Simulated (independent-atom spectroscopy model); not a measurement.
Core-loss edges of Rb₂P₃

Material: Rb₂P₃, density 2.759 g/cm³ (from a cell in the Crystallography Open Database). Simulated for a thin specimen: atoms × partial cross section (first Born approximation, Dirac-Hartree-Slater continuum), single scattering, no white lines or giant resonances. The tabulated P 2p energy lies about 5 eV above that of elemental phosphorus, near the values of phosphates. Listed are K, p, d and f edges from 35 to 3200 eV; where a pair is split by more than 0.35 of the window only the lower edge is given, and overlap of windows is ignored.

Input settings:

```yaml
task: "eels"
elements: ["Rb", "P"]
counts: [2, 3]
density: 2.759   # g/cm^3
beam_energy: 200   # keV
collection_angle: 10   # mrad
window: 200   # eV
```

Conditions: 200 keV beam, collection semi-angle 10 mrad, window 200 eV.

```
edge (eV)  assignment  relative intensity  cross section (b)
      112     Rb M4,5                95.7             107000
      135      P L2,3               100.0              74400
      239     Rb M2,3                 8.5               9510
     1804     Rb L2,3                0.31                343
     2146         P K               0.083               61.8
```

Question: How do the shares of the listed intensity compare with the atomic fractions?

Answer: Rb: 51.1 % of the intensity, 40.0 % of the atoms; P: 48.9 % of the intensity, 60.0 % of the atoms. Partial cross sections fall steeply with edge energy.
